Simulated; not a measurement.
Here is the system:

NaNbO$_{3}$:
```
NaNbO3
1.0
    3.97618     0.00000     0.00000
    0.00000     3.97618     0.00000
    0.00000     0.00000     3.97618
Na Nb O
1 1 3
Direct
  0.00000   0.00000   0.00000
  0.50000   0.50000   0.50000
  0.00000   0.50000   0.50000
  0.50000   0.50000   0.00000
  0.50000   0.00000   0.50000
```

This is the PBE-relaxed structure.

Problem. All from PBE (plane waves, PAW), unless another level is named. Estimate the gap with spin–orbit coupling.

Solution. 1.61 eV.

Problem. Predict the smallest direct gap on the standard path.

Solution. 2.42 eV.

Problem. Next, the weight of the conduction-edge state by species (Voronoi cells)?

Solution. Nb 74 %, O 25 %.

Problem. What about the valence-band maximum?

Solution. at R.

Space group Pm-3m (cubic perovskite). This is a known high-temperature phase of the composition, computed here at zero pressure and temperature. The PBE relaxation kept the symmetry of its start. At this level the phase is dynamically unstable (imaginary phonons). The run is not spin-polarised. Spin–orbit coupling is left out wherever it is not named.

Potentials: the later of the program's two PAW sets.
